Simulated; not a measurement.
## How far is this TiCo from the hull?

Level of theory: DFT PBE, scalar-relativistic, plane waves, PAW. All cells share a 420 eV cutoff and Γ-centred k meshes spaced at most about 0.3 Å⁻¹ (about 0.25 or finer for metals, 2π included). Spin is collinear.

The zero of energy is the elements' standard structures at the same level; no fitted shifts are applied.

Temperature and zero-point effects are left out. Another magnetic order may lie lower.

The competitors are the elements and 5 reference phases of this chemical system (from databases or known types: Ti2Co, Ti3Co, TiCo, TiCo2, TiCo3), relaxed at the same level; other known phases may be missing.

The candidate was reached from: random cell.

```xyz
2
Lattice="2.6526 0.0000 0.0000 -1.3263 2.2972 0.0000 0.0000 0.0000 4.5481" Properties=species:S:1:pos:R:3 pbc="T T T"
Ti    0.0000    0.0000    0.0000
Co    0.0000    0.0000    2.2741
```

Q: Where does it stand against these competitors?

A: Not the lowest form: another structure of the same formula lies lower. Its formation energy is 0.374 eV/atom. The lowest competing phase at this composition is this:

```
phase      space group             source  share of atoms  ΔE_f (eV/atom)
 TiCo  Pm-3m (No. 221)  Materials Project          1.0000          -0.402
```

The candidate lies 0.78 eV/atom above this phase. The candidate matches no cell in the subsets of the Crystallography Open Database and the Materials Project at hand. A phase this far over the hull is unlikely to be made. It carries parallel moments up to 0.8 μB.
